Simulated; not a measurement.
Ga2W:
```
Ga2W
1.0
    0.00000     4.20614     4.40754
    2.50771     0.00000     4.40754
    2.50771     4.20614     0.00000
Ga W
4 2
Direct
  0.08348   0.41652   0.08348
  0.41652   0.08348   0.41652
  0.16652   0.83348   0.16652
  0.83348   0.16652   0.83348
  0.75000   0.75000   0.75000
  0.50000   0.50000   0.50000
```

Relaxed with PBE. Special points in fractions of this cell's reciprocal vectors: Γ (0.000, 0.000, 0.000); Y (0.500, 0.000, 0.500); T (1.000, 0.500, 0.500); Z (0.500, 0.500, 0.000); Σ0 (0.000, 0.420, 0.420); U0 (1.000, 0.580, 0.580); C0 (0.500, 0.242, 0.742); A0 (0.500, 0.758, 0.258); L (0.500, 0.500, 0.500).

Q: List the band energies nearest the Fermi level at these points for PBE in a plane-wave PAW code.

A: In eV from the Fermi level; about four levels below and three above (degenerate sets whole), none deeper than 8.9 eV; points with the same levels are listed once.

| k | below | above |
|---|---|---|
| Γ | -1.79 -1.77 -0.83 -0.60 | 0.36 1.46 3.35 |
| Y | -1.68 -1.68 -0.94 -0.94 | 1.14 1.14 3.89 3.89 |
| T | -1.21 -1.21 -0.71 -0.71 | 0.79 0.79 2.64 2.64 |
| Z | -1.62 -1.62 -0.48 -0.48 | 0.83 0.83 4.31 4.31 |
| Σ0 | -1.01 -0.81 -0.34 -0.33 | 0.66 0.71 2.59 |
| C0 | -1.52 -1.52 -0.59 -0.59 | 1.37 1.37 3.03 3.03 |
| L | -1.33 -0.98 -0.58 -0.13 | 1.17 1.48 2.27 |

Space group Fddd. The start of the workflow was typed in or built on a structure type; neither database checked (COD, Materials Project) lists it. Its standing as an ambient phase is unchecked. The PBE relaxation kept the symmetry of its start; whether a distortion lowers the energy is not shown. The run is not spin-polarised. Spin–orbit coupling is left out wherever it is not named.

Potentials: the earlier of the program's two PAW sets.
